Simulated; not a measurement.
HfO2 (CdI2 type, P-3m1) at seven volumes, DFT-PBE+D3(BJ) with PAW potentials, shape and atoms relaxed at each. One row is withheld.

| V (Å³/atom) | P (GPa) | gap on the k-mesh (eV) |
|---|---|---|
| 12.859 | 4.60 | 4.11 |
| 13.283 | 2.52 | 4.27 |
| 13.707 | 1.04 | 4.39 |
| 14.131 | 0.00 | 4.48 |
| 14.555 | -0.69 | 4.57 |
| 14.979 | -1.13 | 4.63 |
| 15.403 | ? | ? |

### Question
Fit the shown pressures and predict the withheld one.

### Answer
P = (3/2)B₀(x^(7/2) − x^(5/2))[1 + (3/4)(B′ − 4)(x − 1)] with x = (V₀/V)^(2/3). Least squares on the six rows gives V₀ = 14.129 Å³/atom, B₀ = 28.6 GPa, B′ = 12.52. At V = 15.403, x = 0.9441 and P = -1.34 GPa. The run itself gave -1.38 GPa.

### Question
Do the same for the gap.

### Answer
A parabola in y = ln(V/V₀) gives E_g = 4.49 + (3.0)y + (-10)y² eV; at y = 0.0863 that is 4.67 eV. The run gave 4.67 eV.

A made-up cell: these elements were put on the sites of a structure type; neither database checked (COD, Materials Project) lists it. It is not the phase usual at ambient conditions (monoclinic, space group No. 14). The cell was relaxed with PBE+D3(BJ) under the symmetry of its start; whether a distortion lowers the energy is not shown. The run is not spin-polarised. Spin–orbit coupling is left out wherever it is not named.

Potentials: the earlier of the program's two PAW sets.
